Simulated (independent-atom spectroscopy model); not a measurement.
Calculated: angle-resolved photoelectron peak ratio of a uniform film on a substrate, with effective attenuation lengths from TPP-2M inelastic mean free paths (nominal band gaps) corrected for elastic scattering by the single-scattering albedo, Dirac-Hartree-Slater cross sections, magic-angle geometry in the dipole approximation. Angles are from the surface normal. Film WS₂ (6.61 g/cm³) on GaAs (5.32 g/cm³), photon energy 1486.7 eV, peaks W 4d5/2 (film) and Ga 2p3/2 (substrate).

Attenuation lengths: 1.90 nm for the film peak in the film, 0.772 nm for the substrate peak in the film and 0.826 nm in the substrate.

Q: The model is R = R∞·[1 − exp(−d/(L_f cos θ))]/exp(−d/(L_s cos θ)), with L_f and L_s the lengths of the film and substrate peaks in the film, and R∞ = 0.7548 the ratio of the two bulk signals. How thick is the film?

| emission angle (°) | film/substrate ratio |
| --- | --- |
| 0 | 0.681 |
| 10 | 0.700 |
| 20 | 0.764 |
| 30 | 0.891 |
| 40 | 1.14 |
| 45 | 1.35 |
| 50 | 1.66 |
| 55 | 2.17 |

A: d = 0.77 nm. At normal emission 1 − exp(−d/L_f) = 0.333 and exp(−d/L_s) = 0.369, which gives R ≈ 0.681.
